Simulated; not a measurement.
B2O3 (P3_121), relaxed with r²SCAN (plane waves, PAW): a = b = 4.3444 Å, c = 8.3903 Å, α = β = 90.00°, γ = 120.00°.

- gap (eV): 7.35
- ΔH_f (eV/atom): -2.52
- B₀ by P(V) fit (GPa): 42.5
- K_Hill (GPa): 51.5
- G_Hill (GPa): 50.3
- ε∞: 2.69
- ε0: 4.88
- highest Γ mode, no LO–TO term (cm⁻¹): 1476
- Θ_D (K): 696

Task: The same phase is relaxed and computed with PBEsol in the same code. What are the cell and these values now?

Result: a = b = 4.3489 Å, c = 8.3706 Å, α = β = 90.00°, γ = 120.00°.

gap (eV): 6.37
ΔH_f (eV/atom): -2.38
B₀ by P(V) fit (GPa): 35.2
K_Hill (GPa): 43.9
G_Hill (GPa): 45.8
ε∞: 2.88
ε0: 5.49
highest Γ mode, no LO–TO term (cm⁻¹): 1455
Θ_D (K): 663

Standing as an ambient phase not checked: B2O3, P3_121 (B on 6c, O on 6c, O on 3a). All cells were relaxed under the symmetry of their starts (and spin orders); stability against distortions was not tested throughout.

Potentials: the later of the program's two PAW sets.

The program is a plane-wave DFT code.

Formation energies count from the lowest solids of the elements computed at the same level, not from gases.
